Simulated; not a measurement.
input.yaml

```yaml
crystal:
  lattice:
    - [0.0, 4.68797683, 4.68797683]
    - [5.2966995832, -0.6087227532, 5.2966995832]
    - [4.68797683, 4.68797683, 0.0]
  atoms:
    - { symbol: K, position: [0.2415696864, 0.2752909409, 0.2415696864] }
    - { symbol: K, position: [0.7311782897, 0.8064651309, 0.7311782897] }
    - { symbol: K, position: [0.5110805835, 0.4667582495, 0.5110805835] }
    - { symbol: Na, position: [0.0161714404, -0.0485143213, 0.0161714404] }
basis:
  ecutwfc: 420
kpoints:
  mp_grid: { grid: [9, 8, 9] }
hamiltonian:
  xc: pbe
scf:
  occupations: { method: gaussian, width: 0.1 }
output:
  forces: true
  stress: true
  eigenvalues: true
  populations: true
```

It can be run as
```bash
dft run input.yaml --threads 1 --pin off --backend cpu --events-out ev --progress --plain --runs-dir out  # memory cap (--max-ram) not shown
```

Level of theory: DFT PBE, scalar-relativistic, plane waves, PAW.

From the run's log, abridged:

```
Warning: crystal.symmetry: narrowed to the stabiliser of the k-point mesh — unitary ops 6 → 2; excluded 4 operations that carry a point of the 9×8×9 mesh (shift [0, 0, 0]) off the mesh (the run samples exactly the mesh kpoints.mp_grid names, as under crystal.symmetry.detect: false, and its converged state has the mesh's symmetry, not the crystal's; ε∞, the Born charges and the force constants of a linear response (`dielectric:` by the response, `phonons.method: dfpt`) are averaged over those of the crystal's operations that the state keeps within a tolerance, where `mesh_tensors`, `unaveraged_element` or `gamma_mean_max_change_ev_ang2` stands beside them; a row that `dielectric.field_directi ...
Pseudopotentials: kind: paw
Pseudopotential: K, paw, valence charge 9, recommended cutoff 420 eV (normal)
Pseudopotential: Na, paw, valence charge 9, recommended cutoff 420 eV (normal)
Functional definition: PBE
Crystal: 4 atoms, lattice volume = 246.190 Å³
Basis set: ecut = 420 eV, 4821 PW (Γ), exchange–correlation on 90×108×90 points (8 copies of the dense FFT grid, shifted against one another)
Bands: 22, of which v1, the nominal top of the filled ones, is band 18 counted from 1 (17 counted from 0)
Symmetry: 2 space group operations
k-points: 185 of 648 (time reversal used)
Initial density: superposition of atomic densities (neutral atoms: chi_scale 0, normalization atom), corrected by the library's trained network
Initial wavefunctions: pseudopotential atomic-orbital guess
Functional: x = pbe(κ = 0.804, μ = 0.21951497), c = pbe(β = 0.06672455)
SCF iter   1: F=—  HF=-6099.567018 eV  |F-HF|=—  |Δ(HF+E_count)|=         —  Δρ=6.32e-4  dr2=4.79e-3  ethr=1.77e-3  ⟨swp⟩=6.3  Hψ=21309  notcnv=0
SCF iter   2: F=—  HF=-6099.566438 eV  |F-HF|=—  |Δ(HF+E_count)|=   5.80e-4  Δρ=4.65e-4  dr2=3.14e-3  ethr=1.33e-5  ⟨swp⟩=1.5  Hψ=5866  notcnv=0
SCF iter   3: F=—  HF=-6099.565793 eV  |F-HF|=—  |Δ(HF+E_count)|=   6.45e-4  Δρ=2.45e-4  dr2=5.41e-4  ethr=8.71e-6  ⟨swp⟩=2.0  Hψ=4435  notcnv=0
SCF iter   4: F=—  HF=-6099.565562 eV  |F-HF|=—  |Δ(HF+E_count)|=   2.31e-4  Δρ=7.05e-5  dr2=9.22e-6  ethr=1.50e-6  ⟨swp⟩=2.0  Hψ=7359  notcnv=0
SCF iter   5: F=—  HF=-6099.565513 eV  |F-HF|=—  |Δ(HF+E_count)|=   4.91e-5  Δρ=1.80e-5  dr2=2.67e-6  ethr=2.56e-8  ⟨swp⟩=2.0  Hψ=7454  notcnv=0
SCF iter   6: F=—  HF=-6099.565514 eV  |F-HF|=—  |Δ(HF+E_count)|=   8.69e-7  Δρ=8.09e-6  dr2=8.93e-7  ethr=7.42e-9  ⟨swp⟩=2.0  Hψ=4433  notcnv=0
SCF iter   7: F=-6099.565514 eV  HF=-6099.565514 eV  |F-HF|=5.38e-9  |Δ(HF+E_count)|=   9.28e-8  Δρ=2.81e-6  dr2=3.22e-8  ethr=2.78e-10  ⟨swp⟩=4.5  Hψ=18378  notcnv=0
SCF 1 converged in 7 iterations: F = -6099.565514 eV  dr2 = 3.22e-8
SCF converged after 7 iterations
Free energy (F): -6099.565514 eV
Harris-Foulkes:  -6099.565514 eV  (|F-HF|=5.38e-9)
Internal energy: -6099.552529 eV  (E = F + TS)
E sigma→0 (E₀):  -6099.559021 eV
Entropy (-TS):   -0.012985 eV (-3.246 meV/atom)
Fermi energy:    1.938308 eV
--- Per-component energies (eV) ---
  E_band       = -664.772764
  E_kinetic    = 877.370498
  E_local      = -3746.674007  (includes V_loc(G=0)·N_el)
  E_nonlocal   = 153.985001
  E_hartree    = 1358.033328
  E_xc         = -439.889183
  E_vxc        = -538.749690  (∫ρ·V_xc dr)
  E_paw        = -2608.795533  (= ΣΔE_a)
  E_vpaw       = -126.773999  (= ΣTr[D̂ρ^β])
  E_aug_tail   = -0.000039  (compensation charges beyond the density's cutoff)
  E_ewald      = -1693.582593
  E_smearing   = -0.012985  (= −TS)
--- Forces (eV/Å), atoms counted from 1 ---
  atom   1  K     -0.09014780     0.08993751    -0.09014780
  atom   2  K     -0.06783930     0.06826359    -0.06783930
  atom   3  K      0.10491717    -0.10507416     0.10491717
  atom   4  Na     0.05306876    -0.05312597     0.05306876
--- Stress (GPa, compression-positive) ---
        0.240371       0.224208      -0.212508
        0.224208       0.228422       0.224208
       -0.212508       0.224208       0.240371
  P = ⅓ Tr σ = 0.2364 GPa (2.364 kbar)
--- Band table (eV; the first three rows and the last of 185) ---
  k-point 0: bands = ["-51.2558", "-30.3018", "-30.1624", "-30.0926", "-23.1807", "-23.1805", "-23.1678", "-13.8109", "-13.8108", "-13.7800", "-13.6491", "-13.6489", "-13.6315", "-13.5786", "-13.5780", "-13.5779", "-0.4689", "2.8502", "3.1484", "3.6045", "3.6049", "3.9487"]
  k-point 1: bands = ["-51.2558", "-30.3017", "-30.1624", "-30.0926", "-23.1807", "-23.1805", "-23.1678", "-13.8115", "-13.8107", "-13.7802", "-13.6496", "-13.6483", "-13.6304", "-13.5791", "-13.5781", "-13.5780", "-0.3993", "2.7808", "3.2042", "3.3080", "3.5439", "3.8515"]
  k-point 2: bands = ["-51.2558", "-30.3016", "-30.1625", "-30.0926", "-23.1807", "-23.1805", "-23.1678", "-13.8133", "-13.8101", "-13.7811", "-13.6510", "-13.6467", "-13.6283", "-13.5802", "-13.5782", "-13.5781", "-0.1931", "2.4803", "2.7871", "3.4353", "3.4907", "3.6983"]
  k-point 184: bands = ["-51.2558", "-30.3014", "-30.1627", "-30.0926", "-23.1807", "-23.1805", "-23.1678", "-13.8179", "-13.8082", "-13.7817", "-13.6551", "-13.6423", "-13.6264", "-13.5827", "-13.5779", "-13.5766", "1.0678", "1.3125", "1.7622", "2.7628", "3.0502", "3.0610"]
--- Löwdin populations: 4 sites ---
  site symbol q [e]
     0      K      8.9032
     1      K      8.9008
     2      K      8.8937
     3     Na      9.1565
  spilling = 0.004050 (of n_electrons = 36.000000)
```

Self-consistency was reached.

The PBE single point behind this (4 atoms in its input) needed 72 s of wall time on one thread (processor not recorded). The program was a development build.
